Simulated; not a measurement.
# AcBr2 (MoSi2-type structure)

Computed with an electronic-structure code (plane waves, PAW, 600 eV cutoff): PBE, scalar-relativistic, no spin polarisation, 12×12×12 k-mesh, Gaussian smearing of 0.05 eV. The datasets are the program's generated set soft_2.

```
Ac Br
1.0
    -1.93154    1.93154    7.32269
     1.93154   -1.93154    7.32269
     1.93154    1.93154   -7.32269
Ac Br
1 2
Cartesian
  0.0000 0.0000 0.0000
  0.0000 0.0000 5.5308
  0.0000 0.0000 9.1145
```

This is a trial structure made by placing the elements on a prototype's sites, so it needn't be the stable form.

The geometry was relaxed with PBE and stays fixed; the gap of the first row includes a band path, the others are on their meshes. A negative pressure means that the level wants a smaller cell.

```tsv
level	k-mesh	gap (eV)	P (GPa)	f electrons (Löwdin)	rough cost (core-min)
PBE	12×12×12	metal	0.0	0.47	–
LDA	12×12×12	metal	-3.2	0.47	0.7
```

(1) And under r²SCAN (12×12×12): gap, pressure?

(2) Give the gap and the pressure for PBEsol (12×12×12).

Answers:

(1) Gap zero (metallic), pressure -0.2 GPa; cost of the order of 100 core-seconds.

(2) Gap zero (metallic), pressure -2.0 GPa; cost roughly 40 core-seconds.

**Reading the ladder.**

The pressures rise from LDA over PBEsol to PBE. The gradient terms favour an uneven density and so weaken the binding; PBEsol's are smaller than PBE's, and LDA has none.

No row holds spin–orbit coupling, which matters for elements this heavy.

The cell is a metal with an odd number of electrons, and spin polarisation wasn't tried. The structure is built of weakly bound layers, and this functional has no dispersion term, so their spacing and all that hangs on it (volume, the soft elastic constants, low modes, dielectric constants) are poorly given.

Pressures are a third of the stress tensor's trace; costs are rough, on shared cores (Arm Neoverse V2).
